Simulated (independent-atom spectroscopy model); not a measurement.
# X-ray fluorescence of Li₃Pt

Material: Li₃Pt, density 6.381 g/cm³ (from a DFT-relaxed cell). Calculated with the Sherman equation for a thick sample under monochromatic light: primary fluorescence only, ideal detector. Only a fixed set of main lines is modelled (Kα, Kβ; from Sc Lℓ, Lη, Lα, Lβ1-4,6,15, Lγ1-3; from Gd Mα and Mβ, which are rough), and Siegbahn partners within 80 eV are merged at their weighted mean. Lines under 1 keV or 0.3 % are left out.

Conditions: 15 keV photons, incidence 45°, take-off 45° from the surface.

```tsv
energy (keV)	assignment	relative intensity	depth (μm)
2.050	Pt Mα1,2	3.9	1.0
2.127	Pt Mβ	1.9	0.99
8.266	Pt Lℓ	4.7	3.6
9.362	Pt Lα2	11.2	4.2
9.443	Pt Lα1	100.0	4.2
9.975	Pt Lη	1.8	4.5
10.840	Pt Lβ6	1.5	4.9
10.854	Pt Lβ4	6.0	4.9
11.071	Pt Lβ1	74.1	5.0
11.235	Pt Lβ3	7.3	5.1
11.248	Pt Lβ2,15	24.5	5.1
12.942	Pt Lγ1	11.7	4.1
13.273	Pt Lγ2	1.3	4.2
13.361	Pt Lγ3	1.4	3.6
```

The depth is the 1/e sampling depth of each line in this geometry.

No peak is listed for Li: its lines are not excited, lie outside the range or fall under the cut.
